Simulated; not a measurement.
ZrAl₃:
```xyz
4
Lattice="4.1042 0.0000 0.0000 0.0000 4.1042 0.0000 0.0000 0.0000 4.1042" Properties=species:S:1:pos:R:3 pbc="T T T"
Zr     0.0000     0.0000     0.0000
Al     0.0000     2.0521     2.0521
Al     2.0521     0.0000     2.0521
Al     2.0521     2.0521     0.0000
```

Relaxed with DFT-PBE with PAW potentials. Indices refer to the conventional cell of Pm-3m, a = b = c = 4.104 Å, α = β = γ = 90.00°.

Q: Simulate the powder diffraction pattern (Cu Kα, λ = 1.54184 Å; lines above 1 %) up to 2θ = 90°.

A: Simulated powder pattern, Cu Kα, λ = 1.54184 Å (kinematic, ideal powder, no thermal factors, no anomalous dispersion; the 30 strongest lines at most, above 1 %, up to 2θ = 90°):

```json
[
 {"2θ (°)": "21.65", "d (Å)": "4.104", "I/Imax (%)": "45", "hkl": "(100)"},
 {"2θ (°)": "30.81", "d (Å)": "2.902", "I/Imax (%)": "37", "hkl": "(110)"},
 {"2θ (°)": "37.97", "d (Å)": "2.370", "I/Imax (%)": "100", "hkl": "(111)"},
 {"2θ (°)": "44.13", "d (Å)": "2.052", "I/Imax (%)": "49", "hkl": "(200)"},
 {"2θ (°)": "49.67", "d (Å)": "1.835", "I/Imax (%)": "20", "hkl": "(210)"},
 {"2θ (°)": "54.79", "d (Å)": "1.676", "I/Imax (%)": "15", "hkl": "(211)"},
 {"2θ (°)": "64.18", "d (Å)": "1.451", "I/Imax (%)": "31", "hkl": "(220)"},
 {"2θ (°)": "68.60", "d (Å)": "1.368", "I/Imax (%)": "9.2", "hkl": "(221)+(300)"},
 {"2θ (°)": "72.88", "d (Å)": "1.298", "I/Imax (%)": "6.2", "hkl": "(310)"},
 {"2θ (°)": "77.07", "d (Å)": "1.237", "I/Imax (%)": "36", "hkl": "(311)"},
 {"2θ (°)": "81.19", "d (Å)": "1.185", "I/Imax (%)": "11", "hkl": "(222)"},
 {"2θ (°)": "85.26", "d (Å)": "1.138", "I/Imax (%)": "4.3", "hkl": "(320)"},
 {"2θ (°)": "89.31", "d (Å)": "1.097", "I/Imax (%)": "7.9", "hkl": "(321)"}
]
```

The first step of the workflow began from a Materials Project structure, measured or hypothetical; the Crystallography Open Database copy checked does not list it. COD files the formula under space group No. 139, so this cell is another polymorph or a model. With Zr and Al taken as one species the cell has the higher symmetry Fm-3m, so it may be an ordered model of a mixed-site phase. Its standing as an ambient phase is unchecked. Symmetry was held in the PBE relaxation; phonons on a q-mesh show no instability. No spin polarisation was allowed.

Potentials: the later of the program's two PAW sets.
